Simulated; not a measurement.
A starting guess for MgSnSe$_{2}$:

```xyz
4
Lattice="3.8500 0.0000 0.0000 -1.9250 3.3342 0.0000 0.0000 0.0000 5.6970" Properties=species:S:1:pos:R:3 pbc="T T T"
Se     1.9250     1.1114     4.2543
Sn     0.0000     0.0000     0.0000
Se     0.0000     2.2228     1.4428
Mg     0.0000     0.0000     2.8485
```

Q: What pressure and largest force component does the unnamed program at the r²SCAN+D4 level (PAW) find here?

A: 32.2 GPa and 2.32 eV/Å.

Q: Cell and atoms are relaxed under the start's symmetry. What changes?

A: The volume grows by 31.8 % and the energy changes by -641 meV/atom; space group P-3m1. Structure at the end of this first relaxation, on a 10×10×6 k-mesh:
```xyz
4
Lattice="4.0119 0.0000 0.0000 -2.0059 3.4744 0.0000 0.0000 0.0000 6.9164" Properties=species:S:1:pos:R:3 pbc="T T T"
Se     2.0059     1.1581     4.9750
Sn     0.0000     0.0000     0.0000
Se     0.0000     2.3163     1.9414
Mg     0.0000     0.0000     3.4582
```

The cell is a constructed one: a structure type filled with these elements; neither database checked (COD, Materials Project) lists it. Its standing as an ambient phase is unchecked. The r²SCAN+D4 relaxation kept the symmetry of its start; whether a distortion lowers the energy is not shown. Scalar-relativistic: spin–orbit coupling is off unless named, which matters more the heavier the elements.

Potentials: the later of the program's two PAW sets.
